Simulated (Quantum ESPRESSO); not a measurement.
# Electric field gradients in LiY(BH4)4 (changed cell)

```
LiYB4H16
1.0
    6.27920     0.00000     0.00000
    0.00000     6.27920     0.00000
    0.00000     0.00000     6.33325
Li Y B H
1 1 4 16
Direct
  0.00000   0.00000   0.50000
  0.50000   0.50000   0.50000
  0.74462   0.74462   0.30937
  0.74462   0.25538   0.69063
  0.25538   0.25538   0.30937
  0.25538   0.74462   0.69063
  0.76097   0.76097   0.50367
  0.76097   0.23903   0.49633
  0.23903   0.23903   0.50367
  0.23903   0.76097   0.49633
  0.86331   0.86331   0.21562
  0.86331   0.13669   0.78438
  0.13669   0.13669   0.21562
  0.13669   0.86331   0.78438
  0.78834   0.55493   0.26859
  0.55493   0.21166   0.73141
  0.21166   0.44507   0.26859
  0.44507   0.78834   0.73141
  0.78834   0.44507   0.73141
  0.55493   0.78834   0.26859
  0.21166   0.55493   0.73141
  0.44507   0.21166   0.26859
```
The cell was made here from a computed Materials Project entry: H15 and its equivalents moved by 0.04 Å along (0.95, -0.09, 0.30), space group kept. The parent is LiY(BH4)4 in P-42m; whether this form has been observed was not checked. Stability against distortions was not tested. The layers lie 2.7 Å apart; this gap hangs on dispersion, and neither it nor the stacking was checked against the measured crystal. The run has no spin polarisation.

Principal values are ordered |Vxx| ≤ |Vyy| ≤ |Vzz|, η = (Vxx − Vyy)/Vzz, and C_Q = eQVzz/h is given by its size. Cores are frozen. Against all-electron runs on small test molecules, this scheme's |Vzz| missed by +19 % on B, −3 to +1 % on H. Y had no test against all-electron runs.

Quadrupole moments taken as inputs (sizes, barn, from the tables of PySCF and pymatgen): ⁷Li 0.0401, ¹¹B 0.0406, ²H 0.00286.

Q: What do the calculations give at each independent site (field gradients by a PBE PAW density (pw.x of a modified build of Quantum ESPRESSO, JTH datasets) with the all-electron reconstruction of Petrilli and co-workers, 30 Ha, k-mesh 4×4×4 through Γ)?

A: 
```tsv
site	site symmetry	Vzz (a.u.)	η_Q	∣C_Q∣ (MHz)
Li (atom 1)	-42m	under 0.02	–	under 0.19 (⁷Li)
Y (atom 2)	-42m	0.494	0.00	–
B (atoms 3, 4, 5, 6)	m	-0.083	0.57	0.79 (¹¹B)
H1 (atoms 7, 8, 9, 10)	m	0.158	0.34	0.11 (²H)
H2 (atoms 11, 12, 13, 14)	m	0.188	0.08	0.13 (²H)
H3 (atoms 15, 16, 17, 18, 19, 20, …)	1	0.153	0.17	0.10 (²H)
```
